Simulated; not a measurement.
**SnI2O6F2: ¹¹⁹Sn Mössbauer parameters**

Cell: a refined structure from the COD, ions relaxed with PBE at fixed cell.

Space group P2_1 (No. 4); a = 5.4360, b = 9.9100, c = 6.2810 Å, β = 105.44°.

```csv
site,Wyckoff,site symmetry,x,y,z
Sn,2a,1,0.8076,0.1284,0.7138
I3,2a,1,0.4164,0.2458,0.0632
I5,2a,1,0.1954,0.0190,0.3593
O7,2a,1,0.9449,0.0032,0.5107
O9,2a,1,0.1418,0.1986,0.2876
O11,2a,1,0.1434,0.2374,0.8101
O13,2a,1,0.6612,0.2631,0.9022
O15,2a,1,0.4635,0.0295,0.6158
O17,2a,1,0.4775,0.0666,0.1280
F19,2a,1,0.7042,0.2671,0.4716
F21,2a,1,0.9062,0.9900,0.9533
```

One atom of each set is listed.

Computed with an electronic-structure code: DFT, r2SCAN, plane waves and PAW, scalar-relativistic, 500 eV cutoff, Γ-centred 4×2×4 k-points, Fermi–Dirac smearing 0.02 eV.

Isomer shifts (against SnO₂) follow from the electron density at the nucleus, δ = α(ρ − ρ₀), with α = 0.093 mm s⁻¹ a₀³ and ρ₀ = 183072.84 a₀⁻³ from a line fitted to 8 measured compounds at this level of theory (rms miss 0.14 mm/s). ΔE_Q = ½eQV_zz(1 + η²/3)^½ with Q = -0.132 b for the 23.9 keV state.

Task: Where do the absorption lines lie?

Result: Sn (2 atoms a cell): δ = -0.07, |ΔE_Q| = 0.20 mm/s, a doublet too narrow to resolve, seen as one line at -0.07 mm/s.

The largest force is 0.8 eV/Å, so the atoms aren't at the calculated equilibrium and relaxing them would move these values. Without spin–orbit coupling (the program notes it for Sn) the gradients can shift by some per cent, and by up to a factor of two, as the program warns. With these PAW files V_zz is typically within 2 to 3 % of all-electron values, but misses above 10 % occur on Sn.

Hardware: 2 threads of Arm Neoverse V2 (aarch64; 32 cores open to the job, memory cap 5.0 GiB, no GPU), a shared host with a load of 0.7 a core. Wall time 2 min, CPU time 4 min, peak memory 1.6 GiB.
